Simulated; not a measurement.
**How far is this ZrS3 from the hull?**

The calculation used an electronic-structure code, DFT PBE, scalar-relativistic, plane waves, PAW. All cells share a 420 eV cutoff and Γ-centred k meshes spaced at most about 0.3 Å⁻¹ (about 0.25 or finer for metals, 2π included). No spin polarisation.

Energies over the elements count from the elements' standard structures at the same level, with no fitted energy shifts.

All energies are static (0 K, no zero-point motion). No dispersion correction is applied, so the spacing and binding between layers, chains or molecules are poorly described (P2_1/m), and this can change margins and order among such cells. The reference form of S is held partly by dispersion forces, which this level lacks.

The competitors are the elements and 7 reference phases of this chemical system (from databases or known types: Zr2S, Zr3S2, Zr3S4, Zr9S2, ZrS, ZrS2, ZrS3), relaxed at the same level; other known phases may be missing.

The candidate was reached from: random cell.

```cif
data_structure
_symmetry_space_group_name_H-M 'P4/mmm'
_symmetry_Int_Tables_number 123
_cell_length_a 3.6872
_cell_length_b 3.6872
_cell_length_c 6.8543
_cell_angle_alpha 90.000
_cell_angle_beta 90.000
_cell_angle_gamma 90.000
_cell_volume 93.19
loop_
_atom_site_label
_atom_site_type_symbol
_atom_site_symmetry_multiplicity
_atom_site_Wyckoff_symbol
_atom_site_fract_x
_atom_site_fract_y
_atom_site_fract_z
_atom_site_occupancy
Zr1 Zr 1 a 0.00000 0.00000 0.00000 1
S1 S 2 g 0.00000 0.00000 0.35717 1
S2 S 1 c 0.50000 0.50000 0.00000 1
```

Question: Where does it stand against these competitors?

Answer: Not the lowest form: another structure of the same formula lies lower. Its formation energy is -0.588 eV/atom. The lowest competing phase at this composition is this:

```csv
phase,space group,source,share of atoms,ΔE_f (eV/atom)
ZrS3,P2_1/m (No. 11),Materials Project,1.0000,-1.236
```

The candidate lies 0.65 eV/atom above this phase. The candidate matches no cell in the subsets of the Crystallography Open Database and the Materials Project at hand. The margin is far too high for a likely synthesis. It holds S–S pairs (shortest 1.96 Å).
